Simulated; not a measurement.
# Two structure types, many compounds: WC type, P-6m2 against rock salt

The same compounds were relaxed in two structure types, A (WC type, P-6m2) and B (rock salt). The sign of the energy difference maps which chemistry favours which net.

PbS serves as the reference. Energies compare within a row alone.

Data:

Methods, by column: energies: r²SCAN, total energy at 0 K with the change to a 700 eV cutoff added (comparable within one formula alone); volumes: r²SCAN, relaxed cell; gaps, gap of B: r²SCAN; electronegativity spread: pymatgen's element table; height above the lowest phase: r²SCAN, against the lowest phase of the formula computed here.

Model: ΔE = E(B) − E(A); volume change = V(B)/V(A) − 1; shift = ΔE − ΔE_ref.

| crystal | E of A (eV/atom) | E of B (eV/atom) | V of A (Å³/atom) | V of B (Å³/atom) | gap of A (eV) | gap of B (eV) | electronegativity spread (Pauling) | lower of the two above the lowest phase (meV/atom) | E(B) − E(A) (meV/atom) | volume change (%) | ΔE against the reference (meV/atom) |
|---|---|---|---|---|---|---|---|---|---|---|---|
| CdTe | −7631.704 | −7631.904 | 29.20 | 28.14 | 0.00 | 0.00 | 0.41 | 168 | −200 | −3.6 | −65 |
| TaN | −5165.905 | −5165.528 | 10.77 | 10.62 | 0.00 | 0.00 | 1.54 | 0 | 377.0 | −1.4 | 512 |
| PbS, reference | −6413.867 | −6414.002 | 26.89 | 26.66 | 0.00 | 0.69 | 0.25 | 0 | −135.0 | −0.9 | 0 |
| PbSe | −8700.036 | −8700.167 | 29.80 | 29.47 | 0.00 | 0.66 | 0.22 | 0 | −131.0 | −1.1 | 4 |
| PbTe | −9458.205 | −9458.344 | 35.49 | 34.88 | 0.00 | 1.09 | 0.23 | 0 | −139.0 | −1.7 | −4 |
| BBi | −6282.377 | −6282.565 | 19.12 | 18.16 | 0.00 | 0.00 | 0.02 | 477 | −188.0 | −5.0 | −53 |

Started from generated or typed cells, with no claim that the phase is known: CdTe; PbSe; PbTe; BBi. Runs started from generated or typed cells of the structure named: TaN (for some of its values); PbS (for some of its values). No claim is made that these are known or stable phases: TaN; PbS. Of the phases: cubic TaN is an ideal cell held by symmetry, the hexagonal forms being the stable ones and real cubic films off stoichiometry. Known as high-pressure phases, here at zero pressure: CdTe. Dynamically unstable, with imaginary phonons beyond 50i cm⁻¹ at the level named: TaN (PBE); BBi (r²SCAN). No gap (0.00) means none at this level, which can close a small real gap. Spin–orbit coupling is left out unless named.

Worked example:

Arithmetic for TaN:

- ΔE = 1000 × (−5165.528 − (−5165.905)) = 377.0 meV/atom
- volume change: 100 × (10.62/10.77 − 1) = −1.4 %
- ΔE against the reference: (377.0) − (−135.0) = 512 meV/atom

Result:

Ranking by ΔE, most in favour of B first: CdTe (−200 ± 6.9), BBi (−188.0 ± 6.9), PbTe (−139.0 ± 6.9) ≈ PbS (−135.0 ± 6.9) ≈ PbSe (−131.0 ± 6.9), TaN (377.0 ± 6.9). The ± follows from allowances picked for this note (energies 0.004 eV/atom, energies 0.004 eV/atom, 4 meV/atom on the figure itself), carried to first order and added in quadrature; ≈ joins neighbours closer than their two ± added in quadrature.

A is lower for TaN; B is lower for CdTe, PbS, PbSe, PbTe, BBi.

Caveats:

Phases never computed could lie lower. Vibrational terms are left out. Caveats that name a compound hold for one or both of its types. Rows are a sample of the formulas computed in both types, kept where one of the types is near the lowest computed phase for half the rows or more. Limits of the draw: compounds alone, the lowest cell of each type. As a rule kept out of such tables: 4f compounds, open-shell compounds run without a Hubbard term, cells close to a higher symmetry, and runs set to a pressure or over 12 % in volume from the crystal's fullest run.
